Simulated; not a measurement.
Input:

Input:
```yaml
crystal:
  lattice:
    - [0.0, 4.9687872959, 4.9687872959]
    - [4.9687872959, 0.0, 4.9687872959]
    - [4.9687872959, 4.9687872959, 0.0]
  atoms:
    - { symbol: K, position: [0.25, 0.25, 0.25] }
    - { symbol: K, position: [0.75, 0.75, 0.75] }
    - { symbol: Pt, position: [0.0, 0.0, 0.0] }
    - { symbol: Cl, position: [0.7667148821, 0.2332851179, 0.2332851179] }
    - { symbol: Cl, position: [0.2332851179, 0.7667148821, 0.7667148821] }
    - { symbol: Cl, position: [0.2332851179, 0.7667148821, 0.2332851179] }
    - { symbol: Cl, position: [0.7667148821, 0.2332851179, 0.7667148821] }
    - { symbol: Cl, position: [0.2332851179, 0.2332851179, 0.7667148821] }
    - { symbol: Cl, position: [0.7667148821, 0.7667148821, 0.2332851179] }
kpoints:
  mp_grid: { grid: [3, 3, 3] }
hamiltonian:
  xc: hse06
  pseudopotentials: { kind: paw }
magnetization: { noncollinear: true, spin_orbit: true }
scf:
  n_extra_bands: 18
  occupations: { method: gaussian, width: 0.02 }
output:
  eigenvalues: true
  eigenstates:
    e_range: [-9.0, 13.0]
    kpoints:
      - [0.5, 0.0, 0.5]  # VBM
      - [0.5, 0.0, 0.5]  # CBM
      - [0.0, 0.0, 0.0]  # GAMMA
      - [0.5, 0.0, 0.5]  # X
      - [0.5, 0.5, 0.5]  # L
      - [0.5, 0.25, 0.75]  # W
      - [0.375, 0.375, 0.75]  # K
      - [0.625, 0.25, 0.625]  # U
```

Output (shortened):

```
Pseudopotential: K, paw_fr, valence charge 9
Pseudopotential: Pt, paw_fr, valence charge 18
Pseudopotential: Cl, paw_fr, valence charge 7
Functional definition: HSE06
non-collinear run that drives no moment, with spin-orbit …
Crystal: 9 atoms, lattice volume = 245.347 Å³
Basis set: ecut = 420 eV, 4813 PW (Γ)
Bands: 96, of which v1, the nominal top of the filled ones, is band 78 counted from 1 (77 counted from 0)
Symmetry: 48 space group operations + 48 with time reversal
k-points: 4 of 27
Projection manifold: j_resolved (fully-relativistic pseudo-atomic orbitals)
SCF iter   1: F=—  HF=-22125.032771 eV  |F-HF|=—  |Δ(HF+E_count)|=         —  Δρ=5.14e-2  dr2=8.17e0  dr2_m=0.00e0 (ungated)  ethr=1.00e-1  |M|=0.00e0 ∫|m|=0.00e0 μB  |m|>n=0.0e0 m-floor=0.0e0 τ_xc=0.0e0  β_m=0.30  ⟨swp⟩=7.5  Hψ=1383  notcnv=0
preconditioner: auto → none
SCF iter   2: F=—  HF=-22122.288896 eV  |F-HF|=—  |Δ(HF+E_count)|=    2.74e0  Δρ=3.01e-2  dr2=2.24e0  dr2_m=0.00e0 (ungated)  ethr=1.05e-2  |M|=0.00e0 ∫|m|=0.00e0 μB  |m|>n=0.0e0 m-floor=0.0e0 τ_xc=0.0e0  β_m=0.39  ⟨swp⟩=7.0  Hψ=981  notcnv=0  defer=21
SCF iter   3: F=—  HF=-22121.573708 eV  |F-HF|=—  |Δ(HF+E_count)|=   7.15e-1  Δρ=1.91e-2  dr2=1.14e0  dr2_m=0.00e0 (ungated)  ethr=2.88e-3  |M|=0.00e0 ∫|m|=0.00e0 μB  |m|>n=0.0e0 m-floor=0.0e0 τ_xc=0.0e0  β_m=0.35  ⟨swp⟩=5.8  Hψ=1102  notcnv=0  defer=28
iter 4 solved again at ethr=7.49e-5 eV; its pass at ethr=1.46e-3 eV (dr2=5.84e-2 eV) is discarded
SCF iter   4: F=—  HF=-22121.346673 eV  |F-HF|=—  |Δ(HF+E_count)|=   2.27e-1  Δρ=7.94e-3  dr2=5.95e-2  dr2_m=0.00e0 (ungated)  ethr=7.49e-5  |M|=0.00e0 ∫|m|=0.00e0 μB  |m|>n=0.0e0 m-floor=0.0e0 τ_xc=0.0e0  β_m=0.53  ⟨swp⟩=6.0  Hψ=1869  notcnv=0  defer=13
SCF iter   5: F=—  HF=-22121.341051 eV  |F-HF|=—  |Δ(HF+E_count)|=   5.62e-3  Δρ=1.55e-3  dr2=3.52e-3  dr2_m=0.00e0 (ungated)  ethr=7.49e-5  |M|=0.00e0 ∫|m|=0.00e0 μB  |m|>n=0.0e0 m-floor=0.0e0 τ_xc=0.0e0  β_m=0.51  ⟨swp⟩=4.0  Hψ=887  notcnv=0  defer=12
SCF iter   6: F=-22121.341406 eV  HF=-22121.341427 eV  |F-HF|=2.06e-5  |Δ(HF+E_count)|=   3.76e-4  Δρ=4.27e-4  dr2=3.43e-4  dr2_m=0.00e0 (ungated)  ethr=4.51e-6  |M|=0.00e0 ∫|m|=0.00e0 μB  |m|>n=0.0e0 m-floor=0.0e0 τ_xc=0.0e0  ⟨swp⟩=5.5  Hψ=1062  notcnv=0  defer=10
SCF 1 stopped early in 6 iterations: F = -22121.341406 eV  dr2 = 3.43e-4
Crystal: 9 atoms, lattice volume = 245.347 Å³
Projection manifold: j_resolved (fully-relativistic pseudo-atomic orbitals)
Exchange kernel: α = 0.2500, screened, ω = 0.2079 Å⁻¹, Wigner–Seitz truncation, v(0) = 1045.3142 eV·Å³, q-mesh 3×3×3, nearest image of the exchange supercell L …
Frozen-core exchange: fock
SCF iter   1: F=—  HF=-22106.188561 eV  |F-HF|=—  |Δ(HF+E_count)|=         —  Δρ=4.67e-3  dr2=2.68e-2  dr2_m=0.00e0 (ungated)  ethr=4.40e-6  |M|=0.00e0 ∫|m|=0.00e0 μB  |m|>n=0.0e0 m-floor=0.0e0 τ_xc=0.0e0  β_m=0.30  ⟨swp⟩=11.8  Hψ=1876  notcnv=0
preconditioner: auto → none
SCF iter   2: F=—  HF=-22106.184436 eV  |F-HF|=—  |Δ(HF+E_count)|=   4.12e-3  Δρ=2.57e-3  dr2=8.93e-3  dr2_m=0.00e0 (ungated)  ethr=4.40e-6  |M|=0.00e0 ∫|m|=0.00e0 μB  |m|>n=0.0e0 m-floor=0.0e0 τ_xc=0.0e0  β_m=0.57  ⟨swp⟩=3.5  Hψ=919  notcnv=0
SCF iter   3: F=—  HF=-22106.182060 eV  |F-HF|=—  |Δ(HF+E_count)|=   2.38e-3  Δρ=2.73e-4  dr2=1.98e-3  dr2_m=0.00e0 (ungated)  ethr=4.40e-6  |M|=0.00e0 ∫|m|=0.00e0 μB  |m|>n=0.0e0 m-floor=0.0e0 τ_xc=0.0e0  β_m=0.54  ⟨swp⟩=4.0  Hψ=916  notcnv=0
SCF iter   4: F=—  HF=-22106.200555 eV  |F-HF|=—  |Δ(HF+E_count)|=   1.85e-2  Δρ=6.09e-4  dr2=3.44e-4  dr2_m=0.00e0 (ungated)  ethr=4.75e-7  |M|=0.00e0 ∫|m|=0.00e0 μB  |m|>n=0.0e0 m-floor=0.0e0 τ_xc=0.0e0  β_m=0.54  ⟨swp⟩=5.2  Hψ=1353  notcnv=0
SCF iter   5: F=—  HF=-22106.200466 eV  |F-HF|=—  |Δ(HF+E_count)|=   8.90e-5  Δρ=1.32e-4  dr2=9.29e-5  dr2_m=0.00e0 (ungated)  ethr=4.16e-7  |M|=0.00e0 ∫|m|=0.00e0 μB  |m|>n=0.0e0 m-floor=0.0e0 τ_xc=0.0e0  β_m=0.67  ⟨swp⟩=2.0  Hψ=696  notcnv=0
SCF iter   6: F=—  HF=-22106.200959 eV  |F-HF|=—  |Δ(HF+E_count)|=   4.94e-4  Δρ=1.60e-4  dr2=5.85e-5  dr2_m=0.00e0 (ungated)  ethr=2.17e-8  |M|=0.00e0 ∫|m|=0.00e0 μB  |m|>n=0.0e0 m-floor=0.0e0 τ_xc=0.0e0  β_m=0.67  ⟨swp⟩=5.0  Hψ=1238  notcnv=0  defer=1
SCF iter   7: F=-22106.200946 eV  HF=-22106.200947 eV  |F-HF|=1.29e-6  |Δ(HF+E_count)|=   1.24e-5  Δρ=2.35e-5  dr2=4.60e-6  dr2_m=0.00e0 (ungated)  ethr=2.17e-8  |M|=0.00e0 ∫|m|=0.00e0 μB  |m|>n=0.0e0 m-floor=0.0e0 τ_xc=0.0e0  ⟨swp⟩=3.0  Hψ=844  notcnv=0
SCF 2 stopped early in 7 iterations: F = -22106.200946 eV  dr2 = 4.60e-6
hybrid outer 1: dexx = +2.201e-2 eV, tail = 5.53e-5 eV
Crystal: 9 atoms, lattice volume = 245.347 Å³
Projection manifold: j_resolved (fully-relativistic pseudo-atomic orbitals)
Exchange kernel: α = 0.2500, screened, ω = 0.2079 Å⁻¹, Wigner–Seitz truncation, v(0) = 1045.3142 eV·Å³, q-mesh 3×3×3, nearest image of the exchange supercell L …
Frozen-core exchange: fock
SCF iter   1: F=—  HF=-22106.200854 eV  |F-HF|=—  |Δ(HF+E_count)|=         —  Δρ=5.02e-5  dr2=2.97e-6  dr2_m=0.00e0 (ungated)  ethr=3.54e-7  |M|=0.00e0 ∫|m|=0.00e0 μB  |m|>n=0.0e0 m-floor=0.0e0 τ_xc=0.0e0  β_m=0.30  ⟨swp⟩=9.0  Hψ=1030  notcnv=0
preconditioner: auto → none
SCF iter   2: F=—  HF=-22106.200854 eV  |F-HF|=—  |Δ(HF+E_count)|=   4.00e-7  Δρ=2.40e-5  dr2=3.26e-7  dr2_m=0.00e0 (ungated)  ethr=2.86e-9  |M|=0.00e0 ∫|m|=0.00e0 μB  |m|>n=0.0e0 m-floor=0.0e0 τ_xc=0.0e0  β_m=0.63  ⟨swp⟩=3.0  Hψ=818  notcnv=0
SCF iter   3: F=—  HF=-22106.200854 eV  |F-HF|=—  |Δ(HF+E_count)|=   4.07e-7  Δρ=7.18e-6  dr2=1.30e-7  dr2_m=0.00e0 (ungated)  ethr=3.42e-10  |M|=0.00e0 ∫|m|=0.00e0 μB  |m|>n=0.0e0 m-floor=0.0e0 τ_xc=0.0e0  β_m=0.63  ⟨swp⟩=6.0  Hψ=915  notcnv=0  defer=6
iter 4 solved again at ethr=9.76e-12 eV; its pass at ethr=1.55e-10 eV (dr2=7.61e-9 eV) is discarded
SCF iter   4: F=-22106.200854 eV  HF=-22106.200854 eV  |F-HF|=6.93e-9  |Δ(HF+E_count)|=   2.26e-8  Δρ=1.27e-6  dr2=9.34e-9  dr2_m=0.00e0 (ungated)  ethr=9.76e-12  |M|=0.00e0 ∫|m|=0.00e0 μB  |m|>n=0.0e0 m-floor=0.0e0 τ_xc=0.0e0  ⟨swp⟩=4.0  Hψ=1551  notcnv=0  defer=3
SCF 3 converged in 4 iterations: F = -22106.200854 eV  dr2 = 9.34e-9
hybrid outer 2: dexx = +8.199e-7 eV, tail = 5.08e-8 eV, Δε = 3.04e-3 eV (about 9.43e-5 eV left of the loop's levels)
NSCF: frozen V_eff on 8 k-points
hybrid SCF converged: 2 outer / 11 inner (+6 warm-up), last move |dexx| = 8.20e-7 eV, tail = 5.08e-8 eV
Stability not checked (fock_operator)
Magnetization: |M| = 0.0000 μB,  M = (+0.0000, +0.0000, +0.0000) μB
Absolute magnetization: 0.0000 μB (∫|m|)
  site 0: m = (+0.0000, +0.0000, +0.0000) μB, |m| = 0.0000 μB  (R = 1.45 Å)
  site 1: m = (+0.0000, +0.0000, +0.0000) μB, |m| = 0.0000 μB  (R = 1.45 Å)
  site 2: m = (+0.0000, +0.0000, +0.0000) μB, |m| = 0.0000 μB  (R = 0.96 Å)
  site 3: m = (+0.0000, +0.0000, +0.0000) μB, |m| = 0.0000 μB  (R = 0.96 Å)
  site 4: m = (+0.0000, +0.0000, +0.0000) μB, |m| = 0.0000 μB  (R = 0.96 Å)
  site 5: m = (+0.0000, +0.0000, +0.0000) μB, |m| = 0.0000 μB  (R = 0.96 Å)
  site 6: m = (+0.0000, +0.0000, +0.0000) μB, |m| = 0.0000 μB  (R = 0.96 Å)
  site 7: m = (+0.0000, +0.0000, +0.0000) μB, |m| = 0.0000 μB  (R = 0.96 Å)
  site 8: m = (+0.0000, +0.0000, +0.0000) μB, |m| = 0.0000 μB  (R = 0.96 Å)
Free energy (F): -22106.200854 eV
Frozen-core exchange: fock
Harris-Foulkes:  -22106.200854 eV  (|F-HF|=6.93e-9)
Internal energy: -22106.200854 eV  (E = F + TS)
E sigma→0 (E₀):  -22106.200854 eV
Fermi energy:    3.362217 eV
--- Per-component energies (eV) ---
  E_band       = -952.630737
  E_kinetic    = 2107.373729
  E_local      = -6659.486461  (includes V_loc(G=0)·N_el)
  E_nonlocal   = 383.266720
  E_hartree    = 2518.442688
  E_xc         = -939.754653
  E_vxc        = -1083.789650  (∫ρ·V_xc dr)
  E_exx        = -203.080715  (= α·E_x^exact, valence–valence)
  E_paw        = -15013.735238  (= ΣΔE_a)
  E_vpaw       = -330.726448  (= ΣTr[D̂ρ^β])
  E_aug_tail   = 0.000677  (compensation charges beyond the density's cutoff)
  E_ewald      = -4296.279981
  E_core_change = -2.947621  (= ΣΔE_core)
  E_smearing   =  0.000000  (= −TS)
  E_closure    = 0.000000  (closes the sum)
  Σ components = -22106.200854   (vs F -22106.200854, Δ=0.00e0)
  [band-id]    e_kinetic+e_local+e_nonlocal+2·e_hartree+e_vxc+2·e_exx+e_vpaw+e_augmentation_tail = -952.637486   (vs E_band -952.630737, Δ=-6.75e-3)
--- Band table (eV) ---
  k-point 0: bands = ["-100.7799", "-100.7799", "-64.9698", "-64.9698", "-49.6407", "-49.6407", "-49.6407", "-49.6407", "-28.4227", "-28.4227", "-28.4206", "-28.4206", "-13.9637", "-13.9637", "-13.0354", "-13.0354", "-12.9980", "-12.9980", "-12.9980", …
  k-point 1: bands = ["-100.7799", "-100.7799", "-64.9698", "-64.9698", "-49.6407", "-49.6407", "-49.6406", "-49.6406", "-28.4222", "-28.4222", "-28.4211", "-28.4211", "-13.8990", "-13.8990", "-13.1071", "-13.1071", "-13.0463", "-13.0463", "-13.0453", …
  k-point 2: bands = ["-100.7799", "-100.7799", "-64.9698", "-64.9698", "-49.6407", "-49.6407", "-49.6407", "-49.6407", "-28.4222", "-28.4222", "-28.4211", "-28.4211", "-13.8810", "-13.8810", "-13.1264", "-13.1264", "-13.0510", "-13.0510", "-12.9920", …
  k-point 3: bands = ["-100.7799", "-100.7799", "-64.9698", "-64.9698", "-49.6407", "-49.6407", "-49.6406", "-49.6406", "-28.4216", "-28.4216", "-28.4216", "-28.4216", "-13.8526", "-13.8526", "-13.1744", "-13.1744", "-13.0555", "-13.0555", "-13.0248", …
```

The points marked VBM and CBM come from a semilocal run.

Space group Fm-3m. The cell is a constructed one: a structure type filled with these elements; the Crystallography Open Database files this formula in space group No. 225, but the cells were not matched. Its standing as an ambient phase is unchecked. The cell was relaxed with HSE06 under the symmetry of its start; its stability against distortions is not shown here. The run is not spin-polarised.

Potentials: the later of the program's two PAW sets.

The program is a plane-wave DFT code.
